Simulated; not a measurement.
BeF2:
```xyz
9
Lattice="4.7544 0.0000 0.0000 -2.3772 4.1174 0.0000 0.0000 0.0000 5.2037" Properties=species:S:1:pos:R:3 pbc="T T T"
Be     2.2329     0.0000     1.7346
Be    -1.1164     1.9337     3.4691
Be     1.2607     2.1837     0.0000
F      1.3354     1.1043     1.1164
F      3.1303     0.6043     2.8509
F      2.6658     2.4088     4.5855
F      0.2887     1.7086     4.0873
F     -1.0418     3.0131     2.3528
F      0.7531     3.5131     0.6182
```

Tensor components refer to the Cartesian frame of this cell.

Give the proper piezoelectric stress tensor with relaxed ions from DFT-PBEsol with PAW potentials.

In C/m², rows x, y, z, Voigt columns; mesh uncertainty up to 0.00.
```
 0.07  -0.07   0.00  -0.01   0.00   0.00
 0.00   0.00   0.00   0.00   0.01  -0.07
 0.00   0.00   0.00   0.00   0.00   0.00
```

The elastic tensor of the same run (GPa):

```csv
,1,2,3,4,5,6
1,44.3,4.0,3.5,-9.6,0.0,0.0
2,4.0,44.3,3.5,9.6,0.0,0.0
3,3.5,3.5,51.2,0.0,0.0,0.0
4,-9.6,9.6,0.0,30.6,0.0,0.0
5,0.0,0.0,0.0,0.0,30.6,-9.6
6,0.0,0.0,0.0,0.0,-9.6,20.1
```

Convert to strain constants d = e·S.

In pC/N:
```
 2.0  -2.0   0.0   1.1   0.0   0.0
 0.0   0.0   0.0   0.0  -1.1  -4.0
 0.0   0.0   0.0   0.0   0.0   0.0
```

Space group P3_121. The first step of the workflow began from a Materials Project structure, measured or hypothetical; the Crystallography Open Database files this formula in space group No. 152, but the cells were not matched. Whether it is the stable phase at ambient conditions was not checked. The PBEsol relaxation kept the symmetry of its start; phonons on a q-mesh show no instability.

Potentials: the later of the program's two PAW sets.
